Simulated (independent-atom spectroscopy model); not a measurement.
**In₂Ge₂O₇: microprobe k-ratios**

Material: In₂Ge₂O₇, density 5.858 g/cm³ (from a cell in the Crystallography Open Database). k-ratios are calculated against notional pure-element standards by Monte Carlo with 8000 tracks; absorption is included, secondary fluorescence is not, and H to Be give no line. Absorption of lines under 1 keV comes from tables that are poor there, so their k-ratios are uncertain by tens of per cent; lines near an edge of the matrix are ill-defined too.

Input settings:

```yaml
task: "epma"
elements: ["In", "Ge", "O"]
counts: [2, 2, 7]
density: 5.858   # g/cm^3
beam_energy: 15.0   # keV
take_off_angle: 40   # deg
```

Beam 15 keV at normal incidence, take-off angle 40°.

```tsv
line	mass share (%)	k-ratio	k / mass fraction	escaping fraction	mean depth (nm)
In Lα	47.2	0.420	0.89	0.89	270
Ge Lα	29.8	0.176	0.59	0.44	310
O Kα	23.0	0.0656	0.29	0.15	330
```

Run: 0.52 s of CPU time on 1 thread of Intel(R) Xeon(R) Processor @ 2.60GHz (shared host), peak memory 0.87 GiB. The time includes the standards where they had not yet been cached.
